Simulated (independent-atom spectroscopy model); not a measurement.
## Angle-resolved photoemission from 2.7 nm Si₃N₄ on SrTiO₃

Calculated: angle-resolved photoelectron peak ratio of a uniform film on a substrate, with effective attenuation lengths from TPP-2M inelastic mean free paths (nominal band gaps) corrected for elastic scattering by the single-scattering albedo, Dirac-Hartree-Slater cross sections, magic-angle geometry in the dipole approximation. Angles are from the surface normal. Film Si₃N₄ (3.14 g/cm³) on SrTiO₃ (5.12 g/cm³), photon energy 1253.6 eV, peaks N 1s (film) and O 1s (substrate).

Attenuation lengths: 1.85 nm for the film peak in the film, 1.61 nm for the substrate peak in the film and 1.25 nm in the substrate.

The ratio is R = R∞·[1 − exp(−d/(L_f cos θ))]/exp(−d/(L_s cos θ)), with L_f and L_s the first two lengths and R∞ = 0.9871 the ratio of the bulk signals, which holds the third.

```
emission angle (°)  film/substrate ratio
                 0                  4.08
                10                  4.21
                20                  4.66
                30                  5.61
                40                  7.55
                45                  9.30
                50                  12.1
                55                  17.1
```
